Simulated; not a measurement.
The relaxed structure here is a generated cell of SiC: the first start was made by a random draw of sites in a space group, and the end was not matched to a known phase here, so it may be hypothetical. Known forms of SiC include space group No. 186, 216.

The end point of a relaxation of SiC. These are PBEsol (plane waves to 420 eV, PAW, scalar-relativistic) values and carry that method's errors.

```
CELL_PARAMETERS angstrom
     -2.20173     2.20173     2.27696
      2.20173    -2.20173     2.27696
      2.20173     2.20173    -2.27696
ATOMIC_POSITIONS crystal
  C  0.84619 0.84619 0.00000
  C  0.15381 0.15381 0.00000
  Si 0.00000 0.50000 0.50000
  Si 0.50000 0.00000 0.50000
```

Problem. Find the space group and the Wyckoff positions (tolerance 0.01 Å).

Solution. Space group I4/mmm (No. 139); a = 4.403 Å, b = 4.403 Å, c = 4.554 Å, α = 90.00°, β = 90.00°, γ = 90.00°

| atom | site | symmetry | x | y | z |
|---|---|---|---|---|---|
| C | 4e | 4mm | 0.0000 | 0.0000 | 0.1538 |
| Si | 4c | mmm. | 0.0000 | 0.5000 | 0.0000 |

Problem. Give the shortest distances between elements (the closest pairs, up to four, under 3.6 Å).

Solution. C–C 1.40 Å; Si–Si 2.28 Å; C–Si 2.31 Å.

```json
{
 "volume_per_atom": "11.04 Å³",
 "band_gap": "zero (metallic)",
 "Density of states at the Fermi level": "about 0.32 states/eV/atom (0.05 eV Fermi–Dirac broadening, 15×15×15 k-mesh)"
}
```

No spin polarisation in the result.

The run could not lose the symmetry of its start: the end is stationary, and may be a saddle point rather than a minimum.
